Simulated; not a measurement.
PbF₂:
```cif
data_F8Pb4
_chemical_formula_sum 'Pb4 F8'
_space_group_name_H-M_alt 'Fm-3m'
_space_group_IT_number 225
_space_group_name_Hall '-F 4 2 3'
_cell_length_a 5.94540
_cell_length_b 5.94540
_cell_length_c 5.94540
_cell_angle_alpha 90.000
_cell_angle_beta 90.000
_cell_angle_gamma 90.000
loop_
_atom_site_label
_atom_site_type_symbol
_atom_site_symmetry_multiplicity
_atom_site_Wyckoff_symbol
_atom_site_fract_x
_atom_site_fract_y
_atom_site_fract_z
_atom_site_occupancy
Pb1 Pb 4 a 0.00000 0.00000 0.00000 1
F1 F 8 c 0.25000 0.25000 0.25000 1
```
(The calculation used a cell of 3 atoms; values per cell refer to that cell.)

A property workflow with plane-wave PAW r²SCAN+D4, all on one shared machine, so costs are rough. They are CPU times relative to one bare SCF run on the 8×8×8 mesh, and most of their spread comes from the kind of step: on the same 8×8×8 mesh they run from 1 to 200.

| step | k-mesh, cutoff | relative cost |
|---|---|---|
| first relaxation (coarse mesh) | 7×7×7, 500 eV | 4 |
| final relaxation | 8×8×8, 500 eV | 2 |
| SCF, bands and DOS | 8×8×8, 500 eV | 5 |
| effective masses | 8×8×8, 500 eV | 1 |
| optical spectrum (independent particles) | 7×7×7, 500 eV | 6 |
| SCF and bands with spin–orbit coupling | 7×7×7, 500 eV | 20 |
| HSE06 SCF and levels | 6×6×6, 420 eV | 30 |
| elastic tensor (finite strains) | 8×8×8, 500 eV | 20 |
| phonons at Γ (DFPT) with ε∞, Born charges and Raman tensors | 8×8×8, 500 eV | 200 |
| phonon dispersion (DFPT) with ε∞, Born charges | 9×9×9 (q 3×3×3), 500 eV | 300 |
| Bader charges | 8×8×8, 500 eV | 5 |
| six volumes for the equation of state | 8×8×8, 500 eV | 6 |

What the dearer levels buy for the gap:

```tsv
level	k-mesh, cutoff	gap (eV)	relative cost of the whole step (r²SCAN+D4: with bands and DOS)
r²SCAN+D4	8×8×8, 500 eV	4.93	5
r²SCAN+D4 + spin–orbit	7×7×7, 500 eV	4.52	20
HSE06	6×6×6, 420 eV	5.74	30
```

Two routes to ε∞ (mean of the diagonal, meshes as listed). Independent particles give 3.42 at cost 6; DFPT with local fields gives 3.16 at cost 200 (that run also yields Born charges and phonons); measured 2.99.

The cell was relaxed with r²SCAN+D4 under the symmetry of its start; phonons on a q-mesh show no instability. Scalar-relativistic: spin–orbit coupling is off unless named, which matters more the heavier the elements.

Potentials: the later of the program's two PAW sets.
